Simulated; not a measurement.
# How far is this Sn2GeSe2 from the hull?

Level of theory: DFT PBE, scalar-relativistic, plane waves, PAW. Settings: cutoff 420 eV, Γ-centred meshes spaced at most about 0.3 Å⁻¹, and about 0.25 Å⁻¹ or finer for metals (2π included), Gaussian smearing. No spin polarisation.

Formation energies are uncorrected and refer to the elements' standard structures at the same level. The references include grey tin.

These are static total energies at zero pressure. Weakly bound directions are ill-defined at this level, which has no dispersion term (SnSe Pnma). The reference form of Se is held partly by dispersion forces, which this level lacks.

The competitors are the elements and 8 reference phases of this chemical system (from databases or known types: Ge4Se9, GeSe, GeSe2, Sn3Ge, SnGe, SnGe2, SnSe, SnSe2), relaxed at the same level; other known phases may be missing.

The candidate was reached from: Sr2ZnAs2 type (P-6m2).

```
CELL_PARAMETERS angstrom
4.98646 0.00000 0.00000
-2.49323 4.31840 0.00000
0.00000 0.00000 6.15343
ATOMIC_POSITIONS crystal
Sn 0.00000 0.00000 0.74506
Sn 0.00000 0.00000 0.25494
Ge 0.66667 0.33333 0.00000
Se 0.66667 0.33333 0.50000
Se 0.33333 0.66667 0.00000
```

The lowest competing mixture at this composition:

```
phase    space group             source  share of atoms  ΔE_f (eV/atom)
   Ge              -            element          0.2000         -0.0032
 SnSe  Pnma (No. 62)  Materials Project          0.8000          -0.438
```

The lowest database cell of Ge (-0.0032) lies slightly below the reference, hence the non-zero entry.

Question: What are the hull's energy here, the candidate's formation energy and its margin?

Answer: The hull lies at -0.351 eV/atom, the weighted sum of the last column. The candidate has 0.024 eV/atom, which is 0.38 eV/atom above it (0.37 eV/atom from unrounded values). The candidate matches no cell in the subsets of the Crystallography Open Database and the Materials Project at hand. A phase this far over the hull is unlikely to be made.
